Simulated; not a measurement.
Bi₂S₃: gradients before and after relaxing the atoms

Start: a Materials Project structure (computed, not necessarily an observed phase).

```
Bi S
1.0
    11.59359    0.00000    0.00000
     0.00000    3.99779    0.00000
     0.00000    0.00000   11.16062
Bi S
8 12
Direct
  0.01755 0.25000 0.32634
  0.98245 0.75000 0.67366
  0.48245 0.75000 0.82634
  0.51755 0.25000 0.17366
  0.15647 0.75000 0.03264
  0.84353 0.25000 0.96736
  0.34353 0.25000 0.53264
  0.65647 0.75000 0.46736
  0.45179 0.75000 0.37125
  0.54821 0.25000 0.62875
  0.04821 0.25000 0.87125
  0.95179 0.75000 0.12875
  0.12160 0.75000 0.44355
  0.87840 0.25000 0.55645
  0.37840 0.25000 0.94355
  0.62160 0.75000 0.05645
  0.71064 0.25000 0.30866
  0.28936 0.75000 0.69134
  0.78936 0.75000 0.80866
  0.21064 0.25000 0.19134
```

Sites (sets of like atoms) are named by element and the number of their first atom in this list.

Method: Kohn–Sham DFT, PBE, plane waves and PAW, scalar-relativistic, 420 eV cutoff, Γ-centred 3×7×3 k-points, Fermi–Dirac smearing 0.01 eV.

The largest force at the start is 0.14 eV/Å. Relaxing the ions at fixed cell moves them by 0.031 Å at most (atom 19, S) and 0.020 Å rms. End positions:

```
CELL_PARAMETERS angstrom
11.59359 0.00000 0.00000
0.00000 3.99779 0.00000
0.00000 0.00000 11.16062
ATOMIC_POSITIONS crystal
Bi 0.01738 0.25000 0.32598
Bi 0.98262 0.75000 0.67402
Bi 0.48262 0.75000 0.82598
Bi 0.51738 0.25000 0.17402
Bi 0.15809 0.75000 0.03214
Bi 0.84191 0.25000 0.96786
Bi 0.34191 0.25000 0.53214
Bi 0.65809 0.75000 0.46786
S 0.45193 0.75000 0.37028
S 0.54807 0.25000 0.62972
S 0.04807 0.25000 0.87028
S 0.95193 0.75000 0.12972
S 0.12275 0.75000 0.44535
S 0.87725 0.25000 0.55465
S 0.37725 0.25000 0.94535
S 0.62275 0.75000 0.05465
S 0.71330 0.25000 0.30824
S 0.28670 0.75000 0.69176
S 0.78670 0.75000 0.80824
S 0.21330 0.25000 0.19176
```

| site | atom | moved (Å) | first shell before | first shell after | V_zz before (10²¹ V/m²) | η before |
| --- | --- | --- | --- | --- | --- | --- |
| Bi1 | 1 | 0.005 | 6 S at 2.68–3.07 Å | 6 S at 2.69–3.06 Å | -11.00 | 0.79 |
| Bi5 | 5 | 0.020 | 5 S at 2.60–2.97 Å; also 2 S at 3.41 Å | 5 S at 2.63–2.98 Å; also 2 S at 3.37 Å | -21.9 | 0.11 |
| S9 | 9 | 0.011 | 5 Bi at 2.60–3.07 Å | 5 Bi at 2.63–3.06 Å | 4.92 | 0.82 |
| S13 | 13 | 0.024 | 5 Bi at 2.68–3.41 Å | 5 Bi at 2.69–3.37 Å | -9.30 | 0.27 |
| S17 | 17 | 0.031 | 3 Bi at 2.70–2.74 Å | 3 Bi at 2.72–2.75 Å | -3.24 | 0.40 |

(1) How do the gradients change?

Answers

(1) 

```csv
site,atom,V_zz after,η after,change of V_zz
Bi1,1,-9.49,0.80,+1.51
Bi5,5,-19.75,0.12,+2.11
S9,9,4.61,0.90,-0.31
S13,13,-8.96,0.21,+0.34
S17,17,-2.91,0.34,+0.33
```

The largest change of V_zz is on Bi5, from -21.9 to -19.75. In per cent, |V_zz| changes by -14 to -10 on Bi, -10 to -4 on S (all sites that start above 0.5).

Spin–orbit coupling is left out, which by the program's warning shifts gradients at and beside heavy atoms such as Bi by some per cent, and by up to a factor of two.

Timing: of two timed runs behind this (inputs of 20 atoms), the shorter needed 33 s of wall time and the longer 85 s, on 4 threads of Arm Neoverse V1. Launch command: `dft run input.yaml --threads 4 --pin off --max-ram 8192MiB --backend cpu --events-out ev --progress --plain --runs-dir out`. The hosts were shared with other jobs. The program was a development build.
